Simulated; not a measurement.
YNi₂P₂: computed property card

YNi$_{2}$P$_{2}$:
```
YNi2P2
1.0
   -1.93949     1.93949     4.70629
    1.93949    -1.93949     4.70629
    1.93949     1.93949    -4.70629
Y Ni P
1 2 2
Direct
  0.00000   0.00000   0.00000
  0.25000   0.75000   0.50000
  0.75000   0.25000   0.50000
  0.37643   0.37643   0.00000
  0.62357   0.62357   0.00000
```

Space group I4/mmm (No. 139); conventional cell a = b = 3.879 Å, c = 9.413 Å, α = β = γ = 90.00°.

Method: the unnamed program at the PBE level (PAW). Geometry: relaxed at this level of theory. Other levels are named where they apply.

**Cell and energy**

* **Volume per atom**: 14.16 Å³
* **Density**: 6.29 g/cm³
* **Formation energy from the elements (no fitted shifts)**: -1.04 eV/atom

**Electronic structure**

* **Electronic character**: metallic (no gap)
* **Density of states at the Fermi level**: 0.32 states/eV per atom (mean over ±0.08 eV)
* **Gap with spin–orbit coupling**: none (metallic)

**Mechanics**

- Bulk modulus (Birch–Murnaghan fit): 144 GPa
- Pressure derivative B′: 4.9

**Phonons**

- Highest zone-centre frequency = 382 cm⁻¹
- Zone-centre stability = no imaginary mode at Γ

**Charges**

* **Bader charges**: Y +1.66, Ni -0.07, P -0.76 e

The workflow started from a Materials Project entry (that database holds measured and hypothetical structures alike); the Crystallography Open Database files this formula in space group No. 139, but the cells were not matched. Its standing as an ambient phase is unchecked. The cell was relaxed with PBE under the symmetry of its start. No spin polarisation was allowed. As this level gives no gap, phonon frequencies hold no LO–TO term and depend on the k-mesh and smearing (Fermi–Dirac, 0.1 eV here). The references are the lowest solids computed at this level, not always the standard phases. Scalar-relativistic: spin–orbit coupling is off unless named, which matters more the heavier the elements.

Potentials: the later of the program's two PAW sets.
